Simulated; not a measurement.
## A Si vacancy next to B started on a Si site in diamond Si, 63 atoms, charge −1

Theory: DFT, PBEsol, PAW, plane waves.

Command:

```sh
dft run in.yaml --threads 4 --pin off --max-ram 61750MiB --runs-dir r --events-out ev --progress --plain --backend cuda --devices 0, --max-vram 37GiB
```

The input less its lattice and atoms:

```yaml
crystal:
  symmetry: { detect: false }
kpoints:
  mp_grid: { grid: [1, 1, 1], shift: [0.25, 0.25, 0.25] }
hamiltonian:
  xc: pbesol
total_charge: -1
scf:
  occupations: { method: fermi_dirac, width: 0.01 }
relax:
  f_tol: 0.03
  max_steps: 80
  escape_saddle: false
  adjacent_minimum: "off"
output:
  forces: true
  eigenvalues: true
  populations: true
  charged_corrections: { epsilon: 11.7 }
```

Start:

```
Si B
1.0
    10.86558    0.00000    0.00000
     0.00000   10.86558    0.00000
     0.00000    0.00000   10.86558
Si B
62 1
Direct
  0.00031 0.99722 0.99853
  0.99551 0.99967 0.50187
  0.99945 0.50089 0.00199
  0.00049 0.50154 0.49740
  0.50192 0.99835 0.00033
  0.50357 0.00248 0.49832
  0.50095 0.49881 0.00034
  0.12448 0.12615 0.12486
  0.12802 0.12804 0.62530
  0.12118 0.62603 0.12322
  0.12387 0.62464 0.62692
  0.62230 0.12768 0.12704
  0.62521 0.12622 0.62580
  0.62162 0.62360 0.12430
  0.25000 0.25063 0.00030
  0.25025 0.25028 0.50091
  0.25455 0.74623 0.00166
  0.25139 0.75151 0.50050
  0.75129 0.25059 0.00064
  0.75240 0.25320 0.50111
  0.75152 0.75110 0.00039
  0.75036 0.75450 0.49985
  0.37562 0.37501 0.12203
  0.37557 0.37400 0.62432
  0.37489 0.87442 0.12237
  0.37869 0.87509 0.62553
  0.87534 0.37787 0.12475
  0.87325 0.37495 0.62869
  0.87370 0.87710 0.12157
  0.87271 0.87609 0.62600
  0.25091 0.99958 0.24909
  0.25335 0.00101 0.74799
  0.25210 0.49850 0.25198
  0.24873 0.49894 0.74792
  0.75036 0.99729 0.24924
  0.74767 0.00134 0.74955
  0.75139 0.49805 0.25019
  0.74632 0.49896 0.74977
  0.37646 0.12516 0.37550
  0.37529 0.12462 0.87381
  0.37663 0.62813 0.37862
  0.37550 0.62401 0.87773
  0.87862 0.12563 0.37455
  0.87296 0.12578 0.87667
  0.87704 0.62372 0.37607
  0.87355 0.62580 0.87175
  0.00015 0.25235 0.24966
  0.00267 0.25035 0.75088
  0.99773 0.75148 0.24787
  0.99836 0.74570 0.75250
  0.49992 0.25049 0.25489
  0.50127 0.24962 0.75061
  0.50092 0.74973 0.24738
  0.50131 0.74986 0.75198
  0.12447 0.37531 0.37705
  0.12659 0.37705 0.87636
  0.12606 0.87293 0.37421
  0.12418 0.87371 0.87506
  0.62598 0.37345 0.37647
  0.62473 0.37565 0.87360
  0.62836 0.87726 0.37516
  0.62843 0.87567 0.87510
  0.62748 0.62638 0.62402
```

Steps:

```tsv
step	energy less the first (eV)	largest force component (eV/Å)
start	0.000	2.013
1	-1.614	0.966
2	-2.167	0.333
3	-2.229	0.230
4	-2.280	0.125
5	-2.301	0.097
6	-2.312	0.062
7	-2.318	0.040
8	-2.320	0.010
```

A structure on the way, about -2.28 eV from the start:

```
Si B
1.0
    10.86558    0.00000    0.00000
     0.00000   10.86558    0.00000
     0.00000    0.00000   10.86558
Si B
62 1
Direct
  0.99960 0.99946 0.99978
  0.99774 0.99995 0.50120
  0.00218 0.50092 0.00168
  0.99949 0.49948 0.49941
  0.50134 0.00038 0.99765
  0.49890 0.99888 0.49912
  0.49982 0.49992 0.99890
  0.12371 0.12589 0.12360
  0.12318 0.12366 0.62630
  0.13043 0.62410 0.13003
  0.12627 0.62565 0.62367
  0.62642 0.12417 0.12356
  0.62519 0.12322 0.62527
  0.62431 0.62605 0.12559
  0.24986 0.25153 0.99881
  0.24830 0.24648 0.49757
  0.25316 0.74698 0.99728
  0.25445 0.74893 0.49978
  0.74816 0.25284 0.99710
  0.74414 0.25461 0.50133
  0.75083 0.75000 0.99942
  0.73845 0.74014 0.51460
  0.37427 0.37623 0.12576
  0.38599 0.37485 0.60145
  0.37522 0.87447 0.12386
  0.37964 0.87127 0.62727
  0.87058 0.37576 0.12766
  0.86942 0.38138 0.62653
  0.87579 0.87373 0.12644
  0.87259 0.87209 0.62412
  0.24752 0.99766 0.24724
  0.25161 0.99806 0.74975
  0.25970 0.50395 0.25941
  0.25989 0.49898 0.73795
  0.74950 0.99811 0.25190
  0.75086 0.99849 0.75048
  0.73865 0.49947 0.25917
  0.74030 0.51682 0.73983
  0.37262 0.12116 0.37253
  0.37451 0.12747 0.87275
  0.39391 0.61855 0.39252
  0.38160 0.62541 0.86748
  0.87256 0.12746 0.37457
  0.87489 0.12572 0.87467
  0.86822 0.62528 0.38128
  0.87505 0.62356 0.87459
  0.99871 0.25136 0.24970
  0.99737 0.25289 0.74823
  0.99800 0.74687 0.25339
  0.99995 0.74984 0.75017
  0.49756 0.24729 0.24863
  0.50101 0.25445 0.74428
  0.50002 0.74951 0.25352
  0.51512 0.74072 0.73836
  0.12613 0.37575 0.37385
  0.12827 0.37586 0.87019
  0.12458 0.87431 0.37525
  0.12599 0.87387 0.87558
  0.60255 0.37589 0.38556
  0.62675 0.38147 0.86886
  0.62697 0.87116 0.37977
  0.62450 0.87264 0.87259
  0.65163 0.65435 0.65133
```

End:

```xyz
63
Lattice="10.8656 0.0000 0.0000 0.0000 10.8656 0.0000 0.0000 0.0000 10.8656" Properties=species:S:1:pos:R:3 pbc="T T T"
Si   10.8632   10.8588   10.8605
Si   10.8397    0.0175    5.4380
Si    0.0082    5.4360    0.0055
Si   10.8616    5.4278    5.4284
Si    5.4405    0.0178   10.8370
Si    5.4282   10.8576    5.4258
Si    5.4311    5.4278   10.8587
Si    1.3416    1.3799    1.3389
Si    1.3591    1.3661    6.7941
Si    1.3963    6.7810    1.3932
Si    1.4017    6.7827    6.7644
Si    6.7968    1.3664    1.3566
Si    6.8213    1.3023    6.8188
Si    6.7671    6.7830    1.3987
Si    2.7168    2.7454   10.8514
Si    2.7358    2.6952    5.3966
Si    2.7450    8.1109   10.8218
Si    2.7443    8.1644    5.4075
Si    8.1356    2.7503   10.8479
Si    8.0827    2.7428    5.4600
Si    8.1484    8.1261    0.0214
Si    8.0292    8.0538    5.5811
Si    4.0681    4.0915    1.3774
Si    4.3500    4.0587    6.4319
Si    4.0745    9.5039    1.3234
Si    4.1169    9.4748    6.8050
Si    9.4328    4.1003    1.4188
Si    9.4519    4.1326    6.8029
Si    9.5082    9.4992    1.3695
Si    9.5079    9.4721    6.7870
Si    2.6743   10.8277    2.6715
Si    2.7387   10.8555    8.1431
Si    2.8047    5.4899    2.8021
Si    2.8957    5.3954    7.9562
Si    8.1459   10.8555    2.7361
Si    8.1818   10.8191    8.1790
Si    7.9590    5.3958    2.8928
Si    8.0410    5.5989    8.0382
Si    4.0386    1.2951    4.0360
Si    4.0730    1.4014    9.4774
Si    4.2391    6.7734    4.2363
Si    4.1430    6.7795    9.4213
Si    9.4802    1.4012    4.0705
Si    9.5128    1.3738    9.5099
Si    9.4243    6.7797    4.1402
Si    9.5027    6.7820    9.4998
Si   10.8540    2.7453    2.7140
Si   10.8509    2.7502    8.1330
Si   10.8250    8.1108    2.7422
Si    0.0243    8.1258    8.1455
Si    5.3993    2.6955    2.7335
Si    5.4620    2.7431    8.0794
Si    5.4101    8.1645    2.7416
Si    5.5839    8.0541    8.0267
Si    1.3800    4.0913    4.0654
Si    1.4216    4.1003    9.4301
Si    1.3263    9.5039    4.0718
Si    1.3721    9.4993    9.5053
Si    6.4354    4.0585    4.3480
Si    6.8052    4.1326    9.4487
Si    6.8075    9.4749    4.1143
Si    6.7897    9.4725    9.5052
B     7.0722    7.1127    7.0694
```

The run converged.

Time: 35 s of wall time on one NVIDIA H100 with 4 processor threads, on a host shared with other runs; peak host memory 1.2 GiB.

**Question.** How much energy did the relaxation gain, and which atom moved most?

**Answer.** 2.32 eV in 8 steps, from a start with small random displacements; atom 63 (B) moved 0.49 Å, the median atom 0.06 Å (drift of the whole cell removed).
